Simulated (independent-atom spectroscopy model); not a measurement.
# NbTlWO₆: neutron scattering length density

Material: NbTlWO₆, density 6.572 g/cm³ (from a DFT-relaxed cell). Calculated from tabulated bound coherent scattering lengths (real part) and cross sections, with absorption scaled as 1/v; nuclear scattering only.

Wavelength 2.5 Å.

| Quantity | Value |
| --- | --- |
| Scattering length density | 3.80 × 10⁻⁶ Å⁻² |
| Critical q | 0.0138 Å⁻¹ |
| Absorption coefficient | 0.218 cm⁻¹ |
| Incoherent coefficient | 0.0126 cm⁻¹ |
| N × coherent cross section (no crystal structure) | 0.304 cm⁻¹ |
| 1/e length, absorption and incoherent | 43.3 mm |
| X-ray scattering length density at Cu Kα (rₑNΣf₁, Henke) | 45.5 × 10⁻⁶ Å⁻² |
